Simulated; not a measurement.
CoPtO$_{2}$ (delafossite type, space group R-3m)

```
CoPtO2
1.0
    1.40441     0.81084     5.90540
   -1.40441     0.81084     5.90540
    0.00000    -1.62167     5.90540
Pt Co O
1 1 2
Direct
  0.00000   0.00000   0.00000
  0.50000   0.50000   0.50000
  0.11223   0.11223   0.11223
  0.88777   0.88777   0.88777
```

Scan: atom 1 (Pt, nearest neighbour O at 1.988 Å; its periodic images, 2.8 Å or more away, move with it) is displaced along Cartesian [111], direction (0.577, 0.577, 0.577) in Cartesian axes, by s. The other atoms stay.

These are PBEsol (plane waves to 420 eV, PAW, scalar-relativistic) values and carry that method's errors. k mesh 14×14×14 (Γ-centred), Fermi-Dirac smearing 0.05 eV. E stands for the smeared free energy. With partly filled bands, energies and forces of such displacements shift with the k mesh and the smearing. On this mesh the relaxed cell isn't quite at rest: it carries a pressure of 0.2 GPa (compression positive) at the zero of the scan. CoPtO2 is run without spin polarisation and with no Hubbard U. CoPtO2 was placed on the delafossite prototype; in this space group it isn't among the measured cells at hand, so whether it has been observed is unchecked. CoPtO2 was relaxed with its symmetry unable to fall. Spin-orbit coupling is left out, though Pt is heavy. The zero of ΔE is the undisplaced structure.

The scan covers s from -0.400 to 0.400 Å in 11 points.

**Question.** Is the energy the same for equal positive and negative displacements?

**Answer.** Even: the same for both signs. With its periodic images moving along, the atom's site symmetry in this cell is -3m.

**Question.** What is the force constant k = d²E/ds² of this move at s = 0?

**Answer.** 13.7 eV/Å².

(For displaced atoms, the force is minus the slope of the energy, and its curvature is a force constant, which sets phonon frequencies.)
